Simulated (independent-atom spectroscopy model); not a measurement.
X-ray reflectivity of WS₂ / Co / CeO₂ / HfN / Si

Calculated: specular X-ray reflectivity by Parratt recursion with Névot-Croce roughness and Henke factors; no beam divergence or background; θ is the grazing angle of incidence, not 2θ. Photon energy 8047.8 eV; layers from the top.

```tsv
layer	density (g/cm³)	thickness (nm)	roughness of its top (nm)
WS₂	7.27	2.73	0.67
Co	8.8	31.8	0.46
CeO₂	7.19	8.22	0.73
HfN	13.74	20	0.87
Si	2.33	substrate	0.73
```

| θ (°) | log₁₀ R |
| --- | --- |
| 0.07 | -0.01 |
| 0.09 | -0.02 |
| 0.11 | -0.02 |
| 0.13 | -0.03 |
| 0.15 | -0.03 |
| 0.17 | -0.04 |
| 0.19 | -0.05 |
| 0.21 | -0.05 |
| 0.23 | -0.06 |
| 0.25 | -0.07 |
| 0.27 | -0.08 |
| 0.29 | -0.10 |
| 0.31 | -0.12 |
| 0.33 | -0.15 |
| 0.35 | -0.19 |
| 0.37 | -0.26 |
| 0.39 | -0.39 |
| 0.41 | -0.60 |
| 0.43 | -0.78 |
| 0.45 | -0.91 |
| 0.47 | -1.36 |
| 0.49 | -1.14 |
| 0.51 | -1.38 |
| 0.53 | -1.66 |
| 0.55 | -1.81 |
| 0.57 | -1.52 |
| 0.59 | -2.03 |
| 0.61 | -2.09 |
| 0.63 | -2.01 |
| 0.65 | -2.32 |
| 0.67 | -2.16 |
| 0.69 | -2.74 |
| 0.71 | -2.50 |
| 0.73 | -2.13 |
| 0.75 | -2.64 |
| 0.77 | -3.44 |
| 0.79 | -2.62 |
| 0.81 | -2.91 |
| 0.83 | -2.91 |
| 0.85 | -2.82 |
| 0.87 | -4.01 |
| 0.89 | -3.01 |
| 0.91 | -2.65 |
| 0.93 | -3.07 |
| 0.95 | -4.92 |
| 0.97 | -3.34 |
| 0.99 | -3.69 |
| 1.01 | -3.71 |
| 1.03 | -3.22 |
| 1.05 | -3.65 |
| 1.07 | -4.25 |
| 1.09 | -3.26 |
| 1.11 | -3.39 |
| 1.13 | -5.29 |
| 1.15 | -3.65 |
| 1.17 | -3.48 |
| 1.19 | -4.19 |
| 1.21 | -4.04 |
| 1.23 | -3.75 |
| 1.25 | -4.60 |

The reflectivity stays below one half from 0.39° on. Away from its ends the grid shows 13 minima deeper than 0.02 in log₁₀ R, and log₁₀ R is -4.6 at 1.25°. Above the critical angle this step would barely resolve the fastest fringes.
